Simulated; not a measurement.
A relaxation computed with an electronic-structure code, from input to last step.

```yaml
crystal:
  lattice:
    - [1.6445927707, 0.9495060789, 6.5801912523]
    - [-1.6445927707, 0.9495060789, 6.5801912523]
    - [0.0, -1.8990121577, 6.5801912523]
  atoms:
    - { symbol: Cr, position: [0.2257672882, 0.2257672882, 0.2257672882], spin: 4.2 }
    - { symbol: Cr, position: [0.7742327118, 0.7742327118, 0.7742327118], spin: 4.2 }
    - { symbol: Sb, position: [0.0, 0.0, 0.0], spin: -0.13 }
basis:
  ecutwfc: 500
kpoints:
  mp_grid: { grid: [12, 12, 12] }
hamiltonian:
  xc: r2scan
scf:
  occupations: { method: gaussian, width: 0.1 }
output:
  forces: true
  stress: true
  eigenvalues: true
  populations: true
  write_density: true
  write_potential: true
  elf: true
  volumetric_format: npy
magnetization:
  spin_polarized: true
relax:
  adjacent_minimum: "off"
  f_tol: 0.01
  max_steps: 60
  cell: { stress_tol: 0.1 }
```

```bash
dft run input.yaml --threads 1 --pin off --max-ram 2560MiB --backend cpu --events-out ev --progress --plain --runs-dir out
```

Method: DFT r2SCAN, scalar-relativistic, plane waves, PAW.

Of 6 frames 5 are shown, positions in Å and forces in eV/Å; the SCF threshold varies from step to step. Steps run on the plane waves of an earlier cell, with a Pulay correction in the pressure. The basis is chosen afresh for the last frame, the zero of the energies, and at times for earlier ones too; energy and pressure step there, also at an unchanged geometry. The mark taken_back stands on steps that the optimiser undid.

```xyz
3
Lattice="1.6446 0.9495 6.5802 -1.6446 0.9495 6.5802 0.0000 -1.8990 6.5802" Properties=species:S:1:pos:R:3:forces:R:3 pbc="T T T" step=1 free_energy_over_end_meV_per_atom=0.40 pressure_GPa=0.19
Cr    0.0000    0.0000    4.4568    0.0000    0.0000    0.0306
Cr    0.0000    0.0000   15.2838    0.0000    0.0000   -0.0306
Sb    0.0000    0.0000    0.0000    0.0000    0.0000    0.0000
3
Lattice="1.6522 0.9539 6.5665 -1.6522 0.9539 6.5665 0.0000 -1.9078 6.5665" Properties=species:S:1:pos:R:3:forces:R:3 pbc="T T T" step=2 free_energy_over_end_meV_per_atom=0.20 pressure_GPa=-0.24
Cr    0.0000    0.0000    4.4542    0.0000    0.0000    0.0073
Cr    0.0000    0.0000   15.2453    0.0000    0.0000   -0.0073
Sb    0.0000    0.0000    0.0000    0.0000    0.0000    0.0000
3
Lattice="1.6532 0.9545 6.5247 -1.6532 0.9545 6.5247 0.0000 -1.9089 6.5247" Properties=species:S:1:pos:R:3:forces:R:3 pbc="T T T" step=3 free_energy_over_end_meV_per_atom=0.18 pressure_GPa=0.17 taken_back
Cr    0.0000    0.0000    4.4354    0.0000    0.0000   -0.0581
Cr    0.0000    0.0000   15.1388    0.0000    0.0000    0.0581
Sb    0.0000    0.0000    0.0000    0.0000    0.0000    0.0000
3
Lattice="1.6523 0.9540 6.5460 -1.6523 0.9540 6.5460 0.0000 -1.9079 6.5460" Properties=species:S:1:pos:R:3:forces:R:3 pbc="T T T" step=4 free_energy_over_end_meV_per_atom=0.06 pressure_GPa=-0.05
Cr    0.0000    0.0000    4.4416    0.0000    0.0000    0.0008
Cr    0.0000    0.0000   15.1965    0.0000    0.0000   -0.0008
Sb    0.0000    0.0000    0.0000    0.0000    0.0000    0.0000
3
Lattice="1.6538 0.9548 6.5295 -1.6538 0.9548 6.5295 0.0000 -1.9097 6.5295" Properties=species:S:1:pos:R:3:forces:R:3 pbc="T T T" step=6 free_energy_over_end_meV_per_atom=0.00 pressure_GPa=0.00
Cr    0.0000    0.0000    4.4313    0.0000    0.0000   -0.0012
Cr    0.0000    0.0000   15.1572    0.0000    0.0000    0.0012
Sb    0.0000    0.0000    0.0000    0.0000    0.0000    0.0000
```

It took 11 min on 1 thread of Arm Neoverse V2, on a shared host, peak memory 1 GiB.

The state reached may not be the lowest one. Spin-orbit coupling is left out, which matters for the bands of heavy elements. The program reads another magnetic order as possibly lower. Only parallel moments were tried here.